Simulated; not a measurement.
Each is relaxed and computed with plane-wave PAW PBE. Which is the only metal?
A) SiO2, P4_2/nmc (Si on 2a, O on 4d)
B) Mg2Si, Pn-3m (Mg on 4c, Si on 2a)
C) SiC, Pnma (Si on 4c, C on 4c)
D) TiSi2, P6/mmm (Ti on 1a, Si on 2d)

D, TiSi2, P6/mmm (Ti on 1a, Si on 2d). TiSi2: metal; SiC: gap 2.54 eV (indirect); Mg2Si: gap 0.31 eV (direct); SiO2: gap 5.04 eV (indirect). Constructed cells (a structure type filled with these elements, in neither database checked): TiSi2, P6/mmm (Ti on 1a, Si on 2d); Mg2Si, Pn-3m (Mg on 4c, Si on 2a); SiO2, P4_2/nmc (Si on 2a, O on 4d). Typed or built starts, not in the databases checked: SiC, Pnma (Si on 4c, C on 4c). Not the usual ambient phase: TiSi2, P6/mmm (Ti on 1a, Si on 2d); SiC, Pnma (Si on 4c, C on 4c); Mg2Si, Pn-3m (Mg on 4c, Si on 2a); SiO2, P4_2/nmc (Si on 2a, O on 4d). All cells were relaxed under the symmetry of their starts (and spin orders); stability against distortions was not tested throughout. Rows with no word on spin ran without spin polarisation.

Potentials: the later of the program's two PAW sets.
